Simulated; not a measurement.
**Calculated with an electronic-structure code: Nb4ReP3, settings compared**

The command:

```bash
dft run input.yaml --threads 1 --pin off --max-ram 2560MiB --backend cpu --events-out ev --progress --plain --runs-dir out
```

input.yaml:

```yaml
crystal:
  lattice:
    - [3.878062, 0.0, 0.0]
    - [0.0, 3.878062, 0.0]
    - [0.0, 0.0, 9.80845]
  atoms:
    - { symbol: Re, position: [0.0, 0.0, 0.5] }
    - { symbol: P, position: [0.5, 0.5, 0.27771] }
    - { symbol: P, position: [0.5, 0.5, 0.72229] }
    - { symbol: P, position: [0.0, 0.0, 0.0] }
    - { symbol: Nb, position: [0.0, 0.5, 0.15339] }
    - { symbol: Nb, position: [0.5, 0.0, 0.15339] }
    - { symbol: Nb, position: [0.0, 0.5, 0.84661] }
    - { symbol: Nb, position: [0.5, 0.0, 0.84661] }
  symmetry: { tolerance: 0.0003 }
kpoints:
  mp_grid: { grid: [5, 5, 2], shift: [0, 0, 0] }
magnetization:
  spin_polarized: false
scf:
  occupations: { method: fermi_dirac }
hamiltonian:
  pseudopotentials: { kind: paw }
  xc: r2scan
basis:
  ecutwfc: 500
output:
  forces: true
  stress: true
  eigenvalues: true
  write_density: true
  write_potential: true
  elf: true
  volumetric_format: npy
```

Origin of the cell: a known structure type with other elements, at an estimated volume, so it need not be a known compound.

The smearing width isn't typed, so it takes its default of 0.1 eV.

Output of this run (shortened):

```
Pseudopotentials: kind: paw
Pseudopotential: Re, paw, valence charge 15, recommended cutoff 500 eV (meta_gga), Re.paw
Pseudopotential: P, paw, valence charge 5, recommended cutoff 500 eV (meta_gga), P.paw
Pseudopotential: Nb, paw, valence charge 13, recommended cutoff 500 eV (meta_gga), Nb.paw
Functional definition: r2SCAN
  exchange = r2scan_x(k0 = k0, k1 = k1, a1 = a1)
  correlation = r2scan_c
Crystal: 8 atoms, lattice volume = 147.513 Å³
Basis set: ecut = 500 eV, 3671 PW (Γ), exchange–correlation on 120×120×288 points (64 copies of the dense FFT grid, shifted against one another)
Bands: 50, of which v1, the nominal top of the filled ones, is band 41 counted from 1 (40 counted from 0)
Symmetry: 16 space group operations
[… 11 lines left out …]
Initial density: superposition of atomic densities (neutral atoms: chi_scale 0, normalization atom), corrected by the library's trained network
Functional: x = r2scan, c = r2scan; τ floored in thin density (d = 2e-4 eV/Å³)
SCF iter   1: F=—  HF=-31405.111646 eV  Δρ=3.15e-2  dr2=7.50e0  dr2_τ=3.47e-1
SCF iter   2: F=—  HF=-31405.724478 eV  Δρ=5.70e-2  dr2=2.53e1  dr2_τ=1.72e0  defer=1  recentre
SCF iter   3: F=—  HF=-31405.056396 eV  Δρ=8.61e-3  dr2=1.89e-1  dr2_τ=2.08e-3
SCF iter   4: F=—  HF=-31405.064114 eV  Δρ=6.44e-3  dr2=1.87e-1  dr2_τ=6.61e-3
SCF iter   5: F=—  HF=-31405.067340 eV  Δρ=2.66e-3  dr2=2.94e-2  dr2_τ=1.25e-3
[… 2 lines left out …]
SCF iter   8: F=—  HF=-31405.068701 eV  Δρ=5.87e-4  dr2=2.25e-3  dr2_τ=4.14e-5
SCF iter   9: F=—  HF=-31405.068676 eV  Δρ=2.44e-4  dr2=4.27e-4  dr2_τ=7.85e-6
SCF iter  10: F=—  HF=-31405.068669 eV  Δρ=3.72e-5  dr2=5.94e-6  dr2_τ=7.79e-8
SCF iter  11: F=—  HF=-31405.068668 eV  Δρ=2.37e-5  dr2=4.23e-6  dr2_τ=1.79e-7
SCF iter  12: F=-31405.068668 eV  HF=-31405.068668 eV  Δρ=4.88e-6  dr2=8.05e-8  dr2_τ=4.01e-9
SCF 1 converged in 12 iterations: F = -31405.068668 eV  dr2 = 8.05e-8
SCF converged after 12 iterations
Free energy (F): -31405.068668 eV
Harris-Foulkes:  -31405.068668 eV  (|F-HF|=3.13e-8)
Internal energy: -31404.747840 eV  (E = F + TS)
E sigma→0 (E₀):  -31404.908254 eV
Entropy (-TS):   -0.320828 eV (-40.104 meV/atom)
Fermi energy:    13.995095 eV
--- Per-component energies (eV) ---
  E_band       = -676.501676
  E_kinetic    = 2367.322360
  E_local      = -6662.471993  (includes V_loc(G=0)·N_el)
  E_nonlocal   = 642.615844
  E_hartree    = 2493.209489
  E_xc         = -1246.659616
  E_vxc        = -1492.405137  (∫ρ·V_xc dr)
  E_paw        = -22783.869044  (= ΣΔE_a)
  E_vpaw       = -604.847805  (= ΣTr[D̂ρ^β])
  E_aug_tail   = -0.000017  (compensation charges beyond the density's cutoff)
  E_vtau       = 86.874336  (kinetic-family band-sum trace: ∫τ·v_τ [+ j·A + Jᵃ·Aᵃ] dr)
  E_ewald      = -6213.381741
  E_core_change = -1.513120  (= ΣΔE_core)
  E_smearing   = -0.320828  (= −TS)
  Σ components = -31405.068668   (vs F -31405.068668, Δ=0.00e0)
--- Forces (eV/Å), atoms counted from 1 ---
  atom   1  Re    -0.000000    -0.000000     0.000000
[… 2 lines left out …]
  atom   4  P     -0.000000     0.000000     0.000000
  atom   5  Nb     0.000000     0.000000    -0.836576
  atom   6  Nb     0.000000     0.000000    -0.836576
  atom   7  Nb     0.000000     0.000000     0.836576
  atom   8  Nb     0.000000     0.000000     0.836576
  max |Σ_I F_I| component: 2.22e-16 eV/Å
--- Stress (GPa, compression-positive) ---
       30.389231       0.000000       0.000000
        0.000000      30.389231       0.000000
        0.000000       0.000000       6.835972
  P = ⅓ Tr σ = 22.5381 GPa (225.381 kbar)
```

The same input was run again with these changes:

1. `scf.lower_state_search` default → light
2. `basis.xc_grid` default → 4
3. `kpoints.mp_grid.grid` [5, 5, 2] → [8, 8, 3]
4. `hamiltonian.hubbard` default → { sites: [{ species: Nb, l: f, u_eff: 4.0 }] }; `scf.max_iter` default → 75

```
 run            end  SCF iterations  P (GPa)  max force component (eV/Å)  moment (μB)  ΔE(σ→0) (meV/atom)
base      converged              12    22.54                       6.205            –                   0
   1      converged              12    22.54                       6.205            –                0.00
   2      converged              12    22.54                       6.205            –                0.00
   3      converged              14    22.44                       6.219            –                2.75
   4  input refused               0        –                           –            –                   –
```

Energies are compared only where functional, datasets, charge and starting cell are the same.

Caveats of the base run: no moments, though an odd count or open d shells may carry them; no spin-orbit coupling, though heavy elements are present; the given cell is far from equilibrium, with atoms too close or a volume far off; the k mesh is coarse if the cell is a metal.

Time of the base run: 22 s on 1 thread of Arm Neoverse V1 (shared host), peak memory 0.69 GiB, from the program's own first density.
